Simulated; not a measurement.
Input file for the program:

Input:
```yaml
crystal:
  lattice:
    - [-2.1951030728, 2.1951030728, 5.0516291979]
    - [2.1951030728, -2.1951030728, 5.0516291979]
    - [2.1951030728, 2.1951030728, -5.0516291979]
  atoms:
    - { symbol: La, position: [0.0, 0.0, 0.0] }
    - { symbol: Ge, position: [0.6242055365, 0.6242055365, 0.0] }
    - { symbol: Ge, position: [0.3757944635, 0.3757944635, 0.0] }
    - { symbol: Pd, position: [0.25, 0.75, 0.5] }
    - { symbol: Pd, position: [0.75, 0.25, 0.5] }
kpoints:
  mp_grid: { grid: [13, 13, 13] }
  band_path:
    path:
      - [[0.0, 0.0, 0.0], [0.0, 0.0, 0.5], [0.25, 0.25, 0.25], [0.0, 0.5, 0.0], [0.0, 0.0, 0.0], [0.5, 0.5, -0.5], [0.2972048818, 0.7027951182, -0.2972048818]]  # Γ-X-P-N-Γ-M-S
      - [[-0.2972048818, 0.2972048818, 0.2972048818], [0.0, 0.0, 0.0]]  # S_0-Γ
      - [[0.0, 0.0, 0.5], [-0.0944097636, 0.0944097636, 0.5]]  # X-R
      - [[0.5, 0.5, -0.0944097636], [0.5, 0.5, -0.5]]  # G-M
    npoints: 12
hamiltonian:
  xc: r2scan
  pseudopotentials: { kind: paw }
scf:
  n_extra_bands: 10
  convergence: { dr2_threshold: 0.0000000001 }
  occupations: { method: gaussian, width: 0.05 }
checkpoint: { write: metal.run }
output:
  forces: true
  stress: true
  eigenvalues: true
  cutoff_correction: 700 eV
  dos:
    e_range: [-15.0, 12.0]
    de: 0.05
    nscf_kmesh: { grid: [20, 20, 20] }
    projected: { site_lists: { cell: [Ge, La, Pd] } }
```

Output (shortened):

```
La: projections on atomic orbitals take those of the free atom [Kr 4d10] 4f0 5s2 5p6 5d1 6s2, of charge +0.00 (hamiltonian.pseudopotentials.projection_atoms) …
Pseudopotential: La, paw, valence charge 11
Pseudopotential: Ge, paw, valence charge 14
Pseudopotential: Pd, paw, valence charge 18
Functional definition: r2SCAN
Crystal: 5 atoms, lattice volume = 97.365 Å³
Basis set: ecut = 500 eV, 2455 PW (Γ), exchange–correlation on 180×180×180 points (64 copies of the dense FFT grid, shifted against one another)
Bands: 48, of which v1, the nominal top of the filled ones, is band 38 counted from 1 (37 counted from 0)
Symmetry: 16 space group operations
Space group: I4/mmm (ITA 139), of the structure as read, at distance tolerance 4.6e-5 Å
k-points: 196 of 2197
SCF iter   1: F=—  HF=-28846.398543 eV  |F-HF|=—  |Δ(HF+E_count)|=         —  Δρ=1.42e-2  dr2=3.38e-1  dr2_τ=2.93e-2  ethr=1.77e-3  ⟨swp⟩=5.6  Hψ=32361  notcnv=0  defer=126
preconditioner: auto → Kerker (q_TF=auto, 2.612 Å⁻¹)
SCF iter   2: F=—  HF=-28846.434125 eV  |F-HF|=—  |Δ(HF+E_count)|=   3.56e-2  Δρ=6.48e-3  dr2=6.34e-2  dr2_τ=4.01e-3  ethr=4.51e-4  ⟨swp⟩=2.9  Hψ=15984  notcnv=0  defer=591
SCF iter   3: F=—  HF=-28846.425678 eV  |F-HF|=—  |Δ(HF+E_count)|=   8.45e-3  Δρ=2.82e-3  dr2=2.09e-2  dr2_τ=4.38e-4  ethr=8.45e-5  ⟨swp⟩=3.2  Hψ=14331  notcnv=0  defer=591
SCF iter   4: F=—  HF=-28846.422392 eV  |F-HF|=—  |Δ(HF+E_count)|=   3.29e-3  Δρ=9.42e-4  dr2=1.05e-3  dr2_τ=6.00e-5  ethr=2.78e-5  ⟨swp⟩=2.7  Hψ=14643  notcnv=0  defer=591
SCF iter   5: F=—  HF=-28846.422448 eV  |F-HF|=—  |Δ(HF+E_count)|=   5.55e-5  Δρ=4.39e-4  dr2=3.21e-4  dr2_τ=1.79e-5  ethr=1.39e-6  ⟨swp⟩=2.0  Hψ=16144  notcnv=0  defer=592
SCF iter   6: F=—  HF=-28846.422357 eV  |F-HF|=—  |Δ(HF+E_count)|=   9.13e-5  Δρ=1.51e-4  dr2=3.60e-5  dr2_τ=9.36e-7  ethr=4.28e-7  ⟨swp⟩=2.0  Hψ=14435  notcnv=0  defer=592
SCF iter   7: F=—  HF=-28846.422372 eV  |F-HF|=—  |Δ(HF+E_count)|=   1.55e-5  Δρ=6.94e-5  dr2=1.35e-5  dr2_τ=4.94e-7  ethr=4.81e-8  ⟨swp⟩=2.0  Hψ=14970  notcnv=0  defer=592
SCF iter   8: F=—  HF=-28846.422370 eV  |F-HF|=—  |Δ(HF+E_count)|=   2.19e-6  Δρ=2.22e-5  dr2=1.08e-6  dr2_τ=6.54e-9  ethr=1.79e-8  ⟨swp⟩=2.2  Hψ=11617  notcnv=0  defer=592
SCF iter  12: F=-28846.422306 eV  HF=-28846.422306 eV  |F-HF|=1.46e-11  |Δ(HF+E_count)|=  1.82e-11  Δρ=1.73e-7  dr2=3.59e-11  dr2_τ=2.37e-12  ethr=1.00e-12  ⟨swp⟩=8.6  Hψ=40125  notcnv=0
SCF 1 converged in 12 iterations: F = -28846.422306 eV  dr2 = 3.59e-11
NSCF: frozen V_eff on 112 k-points
NSCF: frozen V_eff on 641 k-points
SCF converged after 12 iterations
Free energy (F): -28846.422306 eV
Harris-Foulkes:  -28846.422306 eV  (|F-HF|=1.46e-11)
Internal energy: -28846.419402 eV  (E = F + TS)
E sigma→0 (E₀):  -28846.420854 eV
Entropy (-TS):   -0.002904 eV (-0.581 meV/atom)
Estimated correction to a cutoff of 700 eV: -0.014582 eV
Fermi energy:    14.537101 eV
--- Per-component energies (eV) ---
  E_band       = -667.570366
  E_kinetic    = 1446.990151
  E_local      = -9897.557868  (includes V_loc(G=0)·N_el)
  E_nonlocal   = 1367.866906
  E_hartree    = 4270.452118
  E_xc         = -593.390742
  E_vxc        = -766.032499  (∫ρ·V_xc dr)
  E_paw        = -17050.633698  (= ΣΔE_a)
  E_vpaw       = -1410.752004  (= ΣTr[D̂ρ^β])
  E_aug_tail   = 0.000241  (compensation charges beyond the density's cutoff)
  E_vtau       = 51.010894  (kinetic-family band-sum trace: ∫τ·v_τ [+ j·A + Jᵃ·Aᵃ] dr)
  E_ewald      = -8387.139319
  E_core_change = -3.007192  (= ΣΔE_core)
  E_smearing   = -0.002904  (= −TS)
  E_closure    = 0.000000  (closes the sum)
  Σ components = -28846.422306   (vs F -28846.422306, Δ=0.00e0)
  [band-id]    e_kinetic+e_local+e_nonlocal+2·e_hartree+e_vxc+e_vpaw+e_augmentation_tail+e_vtau = -667.569943   (vs E_band -667.570366, Δ=4.23e-4)
--- Forces (eV/Å), atoms counted from 1 ---
  atom   1  La     0.00000000     0.00000000     0.00000000
  atom   2  Ge     0.00000000     0.00000000     0.00015028
  atom   3  Ge     0.00000000     0.00000000    -0.00015028
  atom   4  Pd     0.00000000     0.00000000     0.00000000
  atom   5  Pd     0.00000000     0.00000000     0.00000000
  max |Σ_I F_I| component: 2.08e-17 eV/Å
--- Stress (GPa, compression-positive) ---
       -0.004439       0.000000       0.000000
        0.000000      -0.004439       0.000000
        0.000000       0.000000      -0.003863
  P = ⅓ Tr σ = -0.0042 GPa (-0.042 kbar)
--- Band table (eV; the first three rows and the last of 196) ---
  k-point 0: bands = ["-72.4937", "-72.4863", "-37.4234", "-37.4234", "-37.4151", "-37.4033", "-37.3660", "-37.3660", "-19.2026", "-10.4597", "-10.3801", "-10.3801", "-10.3103", "-10.3025", "-10.3013", "-10.3001", "-10.3001", "-10.2856", "-10.2577", …
  k-point 1: bands = ["-72.4935", "-72.4865", "-37.4238", "-37.4198", "-37.4148", "-37.4036", "-37.3697", "-37.3657", "-19.2012", "-10.4597", "-10.3804", "-10.3803", "-10.3102", "-10.3025", "-10.3014", "-10.3002", "-10.3002", "-10.2858", "-10.2576", …
  k-point 2: bands = ["-72.4929", "-72.4871", "-37.4249", "-37.4138", "-37.4099", "-37.4045", "-37.3799", "-37.3649", "-19.1975", "-10.4598", "-10.3812", "-10.3808", "-10.3099", "-10.3025", "-10.3013", "-10.3003", "-10.3003", "-10.2862", "-10.2572", …
  k-point 195: bands = ["-72.4936", "-72.4864", "-37.4226", "-37.4226", "-37.4151", "-37.4034", "-37.3669", "-37.3669", "-19.1999", "-10.4604", "-10.3821", "-10.3819", "-10.3133", "-10.2994", "-10.2984", "-10.2982", "-10.2966", "-10.2904", "-10.2561", …
```

Cost: about 5 core-minutes (a rough figure) on shared cores.

The workflow started from a Materials Project entry (that database holds measured and hypothetical structures alike); the Crystallography Open Database copy checked does not list it. Its standing as an ambient phase is unchecked. The cell was relaxed with r²SCAN under the symmetry of its start; its stability against distortions is not shown here. No spin polarisation was allowed. Scalar-relativistic: spin–orbit coupling is off unless named, which matters more the heavier the elements.

Potentials: the later of the program's two PAW sets.

The program is a plane-wave DFT code.
